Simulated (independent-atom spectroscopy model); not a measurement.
Simulated: angle-resolved photoelectron peak ratio of a uniform film on a substrate, with effective attenuation lengths from TPP-2M inelastic mean free paths (nominal band gaps) corrected for elastic scattering by the single-scattering albedo, Dirac-Hartree-Slater cross sections, magic-angle geometry in the dipole approximation. Angles are from the surface normal. Film TiN (5.01 g/cm³) on SiO₂ (2.2 g/cm³), photon energy 9251.7 eV, peaks Ti 1s (film) and Si 1s (substrate).

Attenuation lengths: 5.79 nm for the film peak in the film, 9.37 nm for the substrate peak in the film and 15.2 nm in the substrate.

Q: The model is R = R∞·[1 − exp(−d/(L_f cos θ))]/exp(−d/(L_s cos θ)), with L_f and L_s the lengths of the film and substrate peaks in the film, and R∞ = 4.537 the ratio of the two bulk signals. How thick is the film?

```
emission angle (°)  film/substrate ratio
                 0                  1.64
                10                  1.67
                20                  1.75
                30                  1.91
                40                  2.17
                45                  2.37
                50                  2.63
                55                  2.98
```

A: d = 2.0 nm. At normal emission 1 − exp(−d/L_f) = 0.292 and exp(−d/L_s) = 0.808, which gives R ≈ 1.64.
